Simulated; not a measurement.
Input:

GaAs:
```xyz
2
Lattice="0.0000 2.6521 2.6521 2.6521 0.0000 2.6521 2.6521 2.6521 0.0000" Properties=species:S:1:pos:R:3 pbc="T T T"
As     0.0000     0.0000     0.0000
Ga     2.6521     2.6521     2.6521
```

This is the PBEsol-relaxed structure.

All from plane-wave PAW PBEsol, unless another level is named. Give the electronic character.

metallic (no gap).

Predict the formation energy from the elements (no fitted shifts).

-0.046 eV/atom.

And the density of states at the Fermi level?

0.52 states/eV per atom (mean over ±0.08 eV).

Predict the gap with spin–orbit coupling.

none (metallic).

Space group Fm-3m (rock salt). The start of the workflow was typed in or built on a structure type; neither database checked (COD, Materials Project) lists it. It is not the phase usual at ambient conditions (space group No. 216). Symmetry was held in the PBEsol relaxation; of distortions, only those at the zone centre were tested. The references are the lowest solids computed at this level, not always the standard phases. Spin–orbit coupling is left out wherever it is not named.

Potentials: the earlier of the program's two PAW sets. The files were generated under PBE; for other functionals the program regenerates the frozen cores, and for LDA and PBEsol the local potential too.
